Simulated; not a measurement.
The relaxed structure here is a generated cell of NiS: the first start was made by a random draw of sites in a space group, and the end was not matched to a known phase here, so it may be hypothetical. Known forms of NiS include space group No. 160.

A relaxed structure of NiS. Level of theory: PBE (plane waves to 420 eV, PAW, scalar-relativistic).

```
CELL_PARAMETERS angstrom
      5.44800     0.00000     0.00000
      0.00000     5.44800     0.00000
      0.00000     0.00000     3.77659
ATOMIC_POSITIONS crystal
  Ni 0.50000 0.00000 0.75000
  Ni 0.00000 0.50000 0.25000
  Ni 0.50000 0.50000 0.00000
  Ni 0.00000 0.00000 0.50000
  S  0.81653 0.68347 0.75000
  S  0.18347 0.31653 0.75000
  S  0.68347 0.18347 0.25000
  S  0.31653 0.81653 0.25000
```

Task: Determine the symmetry and give the standard cell with its independent sites.

Result: Space group P-4n2 (No. 118); a = b = 5.448 Å, c = 3.777 Å, α = β = γ = 90.00°

| atom | site | symmetry | x | y | z |
|---|---|---|---|---|---|
| Ni | 2c | 2.22 | 0.0000 | 0.5000 | 0.2500 |
| Ni | 2b | -4.. | 0.0000 | 0.0000 | 0.5000 |
| S | 4g | ..2 | 0.6835 | 0.1835 | 0.2500 |

Task: Give the shortest distances between elements (the closest pairs, up to four, under 3.6 Å).

Result: Ni–S 2.21 Å; S–S 2.83 Å; Ni–Ni 2.88 Å.

```yaml
volume_per_atom: 14.01 Å³
band_gap: zero (metallic)
Density of states at the Fermi level: about 1.1 states/eV/atom (0.05 eV Fermi–Dirac broadening, 9×9×12 k-mesh)
magnetic_moment: zero (the starting moments vanished)
```

No spin polarisation in the result: the starting moments vanished. A magnetic state may lie lower.

The run could not lose the symmetry of its start: the end is stationary, and may be a saddle point rather than a minimum.
